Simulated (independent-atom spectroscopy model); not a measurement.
**BaGe₆: microprobe k-ratios**

Material: BaGe₆, density 5.978 g/cm³ (from a cell in the Crystallography Open Database). Simulated microprobe data: single-scattering Monte Carlo (8000 tracks, Dirac elastic cross sections, Joy-Luo stopping), k-ratios against notional pure-element standards, absorption on the way out, no fluorescence or Coster-Kronig feeding. H to Be give no line.

Input settings:

```yaml
task: "epma"
elements: ["Ba", "Ge"]
counts: [1, 6]
density: 5.978   # g/cm^3
beam_energy: 25.0   # keV
take_off_angle: 52.5   # deg
```

Beam 25 keV at normal incidence, take-off angle 52.5°.

| line | mass share (%) | k-ratio | k / mass fraction | escaping fraction | mean depth (nm) |
| --- | --- | --- | --- | --- | --- |
| Ba Lα | 24.0 | 0.222 | 0.93 | 0.86 | 640 |
| Ge Lα | 76.0 | 0.471 | 0.62 | 0.33 | 730 |

Run: 1.2 s of CPU time on 1 thread of Intel(R) Xeon(R) Processor @ 2.60GHz (shared host), peak memory 0.87 GiB. The time includes the standards where they had not yet been cached.
